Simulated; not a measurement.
Input:

Input:
```yaml
crystal:
  lattice:
    - [3.2426685642, 0.0, 0.0]
    - [-1.6213342821, 2.8082333527, 0.0]
    - [0.0, 0.0, 5.2581564388]
  atoms:
    - { symbol: Ga, position: [0.3333333333, 0.6666666667, 0.0219905155] }
    - { symbol: N, position: [0.3333333333, 0.6666666667, 0.3732168482] }
    - { symbol: Zn, position: [0.6666666667, 0.3333333333, 0.47195643] }
    - { symbol: O, position: [0.6666666667, 0.3333333333, 0.8859812063] }
kpoints:
  mp_grid: { grid: [14, 14, 8] }
hamiltonian:
  xc: pbesol
  pseudopotentials: { paw: { folder: ./paw }, kind: paw }
scf:
  occupations: { method: fermi_dirac, width: 0.1 }
phonons:
  method: dfpt
  response_accuracy: low
  eigenvectors: true
  rigid_motions: translations
```

Output (shortened):

```
Pseudopotential: Ga, paw, valence charge 13
Pseudopotential: N, paw, valence charge 5
Pseudopotential: Zn, paw, valence charge 12
Pseudopotential: O, paw, valence charge 6
Functional definition: PBEsol
Crystal: 4 atoms, lattice volume = 47.882 Å³
Basis set: ecut = 420 eV, 941 PW (Γ), exchange–correlation on 48×48×72 points (8 copies of the dense FFT grid, shifted against one another)
Bands: 22, of which v1, the nominal top of the filled ones, is band 18 counted from 1 (17 counted from 0)
Symmetry: 6 space group operations
k-points: 429 of 1568 (irreducible under 2 space group operations, time reversal used)
SCF iter   1: F=—  HF=-7966.940683 eV  |F-HF|=—  |Δ(HF+E_count)|=         —  Δρ=1.35e-1  dr2=1.13e1  ethr=3.10e-3  ⟨swp⟩=5.3  Hψ=45546  notcnv=0
preconditioner: auto → Resta (q_TF=auto, 2.602 Å⁻¹)
SCF iter   2: F=—  HF=-7964.914989 eV  |F-HF|=—  |Δ(HF+E_count)|=    2.03e0  Δρ=5.52e-2  dr2=3.18e0  ethr=3.10e-3  ⟨swp⟩=3.0  Hψ=22915  notcnv=0
SCF iter   3: F=—  HF=-7964.147115 eV  |F-HF|=—  |Δ(HF+E_count)|=   7.68e-1  Δρ=2.40e-2  dr2=4.50e-1  ethr=3.10e-3  ⟨swp⟩=2.9  Hψ=19605  notcnv=0
SCF iter   4: F=—  HF=-7963.997956 eV  |F-HF|=—  |Δ(HF+E_count)|=   1.49e-1  Δρ=1.55e-2  dr2=8.05e-2  ethr=1.25e-3  ⟨swp⟩=2.3  Hψ=18692  notcnv=0
SCF iter   5: F=—  HF=-7963.979118 eV  |F-HF|=—  |Δ(HF+E_count)|=   1.88e-2  Δρ=3.52e-3  dr2=1.18e-2  ethr=2.24e-4  ⟨swp⟩=2.0  Hψ=18479  notcnv=0
SCF iter   6: F=—  HF=-7963.976689 eV  |F-HF|=—  |Δ(HF+E_count)|=   2.43e-3  Δρ=1.35e-3  dr2=8.73e-4  ethr=3.29e-5  ⟨swp⟩=2.1  Hψ=17815  notcnv=0
SCF iter   7: F=—  HF=-7963.975986 eV  |F-HF|=—  |Δ(HF+E_count)|=   7.03e-4  Δρ=6.96e-4  dr2=2.05e-4  ethr=2.42e-6  ⟨swp⟩=2.0  Hψ=16332  notcnv=0
SCF iter   8: F=—  HF=-7963.976110 eV  |F-HF|=—  |Δ(HF+E_count)|=   1.25e-4  Δρ=2.75e-4  dr2=6.92e-5  ethr=5.70e-7  ⟨swp⟩=2.0  Hψ=16746  notcnv=0
SCF iter  15: F=-7963.976105 eV  HF=-7963.976105 eV  |F-HF|=3.64e-12  |Δ(HF+E_count)|=  1.27e-11  Δρ=8.57e-8  dr2=2.63e-12  ethr=1.00e-12  ⟨swp⟩=6.0  Hψ=44575  notcnv=0
SCF 1 converged in 15 iterations: F = -7963.976105 eV  dr2 = 2.63e-12
DFPT response loops at Γ: preconditioner auto → Kerker (q_TF=auto, 2.602 Å⁻¹) (partly filled bands, converged f_vac=0.022) …
SCF converged after 15 iterations
Free energy (F): -7963.976105 eV
Harris-Foulkes:  -7963.976105 eV  (|F-HF|=3.64e-12)
Internal energy: -7963.957964 eV  (E = F + TS)
E sigma→0 (E₀):  -7963.967034 eV
Entropy (-TS):   -0.018141 eV (-4.535 meV/atom)
Fermi energy:    9.556345 eV
--- Per-component energies (eV) ---
  E_band       = 3.418471
  E_kinetic    = 554.457998
  E_local      = -3714.388661  (includes V_loc(G=0)·N_el)
  E_nonlocal   = 821.019429
  E_hartree    = 1755.788552
  E_xc         = -268.908451
  E_vxc        = -271.597446  (∫ρ·V_xc dr)
  E_paw        = -4096.472834  (= ΣΔE_a)
  E_vpaw       = -897.651091  (= ΣTr[D̂ρ^β])
  E_aug_tail   = 0.001200  (compensation charges beyond the density's cutoff)
  E_ewald      = -3017.178918
  E_core_change = 1.723722  (= ΣΔE_core)
  E_smearing   = -0.018141  (= −TS)
  E_closure    =  0.000000  (closes the sum)
  Σ components = -7963.976105   (vs F -7963.976105, Δ=0.00e0)
  [band-id]    e_kinetic+e_local+e_nonlocal+2·e_hartree+e_vxc+e_vpaw+e_augmentation_tail = 3.418533   (vs E_band 3.418471, Δ=6.15e-5)
--- Band table (eV; the first three rows and the last of 429) ---
  k-point 0: bands = ["-11.1669", "-6.7992", "-6.1964", "-6.1964", "-5.9313", "-5.9313", "-4.7686", "1.5405", "2.8412", "2.8412", "3.3429", "3.7447", "3.7447", "4.8968", "4.8968", "7.5118", "7.9385", "9.6708", "9.6708", "13.1948", "16.3228", "17.9015"]
  k-point 1: bands = ["-11.1630", "-6.7875", "-6.1965", "-6.1965", "-5.9314", "-5.9314", "-4.8139", "1.5748", "2.8403", "2.8403", "3.4315", "3.7388", "3.7388", "4.9094", "4.9094", "6.9478", "8.5127", "9.6637", "9.6637", "13.1575", "16.3028", "17.8847"]
  k-point 2: bands = ["-11.1534", "-6.7576", "-6.1965", "-6.1965", "-5.9317", "-5.9317", "-4.9230", "1.6495", "2.8383", "2.8383", "3.6923", "3.7253", "3.7253", "4.9398", "4.9398", "6.2526", "9.2188", "9.6468", "9.6468", "13.0326", "16.3015", "17.8467"]
  k-point 428: bands = ["-10.7022", "-6.5351", "-6.0710", "-6.0308", "-5.9642", "-5.6505", "-4.1658", "1.3044", "2.7134", "3.0579", "3.1820", "3.3707", "3.5126", "4.0368", "4.3778", "5.6039", "6.5008", "7.2705", "12.6114", "13.5481", "15.5805", "16.8494"]
--- Phonons (Γ-DFPT): 8 representative perturbations + reference, on 429 of 1568 k-points (Σ response iterations 24) ---
  ASR residual: 2.221e-4 → 0.000e0 eV/Å²; symmetrization residual: 6.431e-5 eV/Å²
  ASR residual per site (eV/Å²): 2.22e-4 1.64e-4 5.66e-5 7.15e-5
  Γ frequencies (cm⁻¹): 0.00 0.00 0.00 99.47 99.47 223.35 346.76 346.76 396.69 507.00 507.00 655.76
  non-analytic LO–TO correction: not included (Born effective charges unavailable; polar crystals: no LO–TO splitting at Γ)
```

Cost: around 5 core-minutes (rough) on shared cores.

Space group P3m1. The start of the workflow was typed in or built on a structure type; the Crystallography Open Database copy checked does not list it. Whether it is the stable phase at ambient conditions was not checked. Symmetry was held in the PBEsol relaxation; of distortions, only those at the zone centre were tested. As this level gives no gap, phonon frequencies hold no LO–TO term and depend on the k-mesh and smearing (Fermi–Dirac, 0.1 eV here). Spin–orbit coupling is left out wherever it is not named.

Potentials: the earlier of the program's two PAW sets. The files were generated under PBE; for other functionals the program regenerates the frozen cores, and for LDA and PBEsol the local potential too.

The program is a plane-wave DFT code.
